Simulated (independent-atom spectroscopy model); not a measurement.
# X-ray reflectivity of Al / Hf / La / GaAs / Si

Model calculation of the specular X-ray reflectivity by Parratt recursion with Névot-Croce roughness and Henke factors; no beam divergence or background; θ is the grazing angle of incidence, not 2θ. Photon energy 17479.3 eV; layers from the top.

```
layer  density (g/cm³)  thickness (nm)  roughness of its top (nm)
   Al             2.39            1.73                       0.58
   Hf            12.85            21.1                       0.38
   La              5.9            5.61                       0.77
 GaAs              4.9            22.5                       0.59
   Si             2.33       substrate                       0.19
```

(θ (°), log₁₀ R): (0.060, -0.02), (0.070, -0.02), (0.080, -0.02), (0.090, -0.03), (0.100, -0.03), (0.110, -0.04), (0.120, -0.04), (0.130, -0.05), (0.140, -0.06), (0.150, -0.07), (0.160, -0.08), (0.170, -0.09), (0.180, -0.11), (0.190, -0.14), (0.200, -0.18), (0.210, -0.27), (0.220, -0.46), (0.230, -0.79), (0.240, -1.01), (0.250, -0.93), (0.260, -0.98), (0.270, -1.28), (0.280, -1.64), (0.290, -1.77), (0.300, -1.78), (0.310, -1.58), (0.320, -1.51), (0.330, -1.69), (0.340, -2.07), (0.350, -2.32), (0.360, -2.48), (0.370, -2.53), (0.380, -2.19), (0.390, -2.02), (0.400, -2.13), (0.410, -2.43), (0.420, -2.64), (0.430, -2.79), (0.440, -3.22), (0.450, -3.09), (0.460, -2.64), (0.470, -2.56), (0.480, -2.73), (0.490, -2.91), (0.500, -2.90), (0.510, -3.04), (0.520, -3.61), (0.530, -3.69), (0.540, -3.19), (0.550, -3.14)

The reflectivity stays below one half from 0.22° on. Away from its ends the grid shows 5 minima deeper than 0.02 in log₁₀ R, and log₁₀ R is -3.1 at 0.55°. Above the critical angle this step would barely resolve the fastest fringes.
